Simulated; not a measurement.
Consider the following.

Si:
```cif
data_Si8
_chemical_formula_sum 'Si8'
_space_group_name_H-M_alt 'P 1'
_space_group_IT_number 1
_cell_length_a 5.72052
_cell_length_b 5.72052
_cell_length_c 5.72052
_cell_angle_alpha 109.880
_cell_angle_beta 109.880
_cell_angle_gamma 109.880
loop_
_space_group_symop_operation_xyz
  'x, y, z'
loop_
_atom_site_label
_atom_site_type_symbol
_atom_site_fract_x
_atom_site_fract_y
_atom_site_fract_z
_atom_site_occupancy
Si1 Si 0.02384 0.72207 0.52628 1
Si2 Si 0.97616 0.27793 0.47372 1
Si3 Si 0.52628 0.02384 0.72207 1
Si4 Si 0.47372 0.97616 0.27793 1
Si5 Si 0.72207 0.52628 0.02384 1
Si6 Si 0.27793 0.47372 0.97616 1
Si7 Si 0.71575 0.71575 0.71575 1
Si8 Si 0.28425 0.28425 0.28425 1
```

This is the PBEsol-relaxed structure.

Question: All from the unnamed program at the PBEsol level (PAW), unless another level is named. Predict the electronic character.

Answer: metallic (no gap).

Question: Give the density of states at the Fermi level.

Answer: 0.05 states/eV per atom (mean over ±0.08 eV).

Space group R-3. The workflow started from a Materials Project entry (that database holds measured and hypothetical structures alike); the Crystallography Open Database copy checked does not list it. It is not the phase usual at ambient conditions (space group No. 227). The cell was relaxed with PBEsol under the symmetry of its start; whether a distortion lowers the energy is not shown.

Potentials: the later of the program's two PAW sets.
